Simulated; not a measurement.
Simulated powder pattern, neutron, λ = 1.5401 Å (kinematic, ideal powder, no thermal factors, coherent scattering alone; the 30 strongest lines at most, above 1 %, up to 2θ = 90°):

```csv
2θ (°),I/Imax (%)
33.76,100
34.68,23
35.13,36
38.81,26
39.36,31
40.06,39
40.57,25
42.69,20
42.72,41
42.97,27
44.66,37
46.07,55
53.96,45
55.67,22
65.75,16
67.93,15
68.44,21
69.29,32
69.85,15
71.14,18
71.81,22
72.57,35
76.68,47
81.18,35
81.24,26
83.13,17
85.11,18
86.01,23
89.27,28
89.54,23
```

The pattern belongs to a structure relaxed with DFT-HSE06 with PAW potentials.

### Question
Which of these materials gives this?
(A) AlAs, P6_222 (Al on 3d, As on 3c)
(B) YOF, R-3m (Y on 6c, O on 6c, F on 6c)
(C) TaAs2, C2/m (Ta on 4i, As on 4i, As on 4i)
(D) CdS, rock salt

### Answer
C, TaAs2, C2/m (Ta on 4i, As on 4i, As on 4i)

### Question
Give the lattice parameters.

### Answer
a = 9.338 Å, b = 3.394 Å, c = 7.769 Å, β = 119.8°.

The first step of the workflow began from a Materials Project structure, measured or hypothetical; the Crystallography Open Database copy checked does not list it. Whether it is the stable phase at ambient conditions was not checked. The HSE06 relaxation kept the symmetry of its start; whether a distortion lowers the energy is not shown. No spin polarisation was allowed. The hybrid run found no gap, on a coarse k-mesh. Spin–orbit coupling is left out wherever it is not named.

Potentials: the later of the program's two PAW sets.
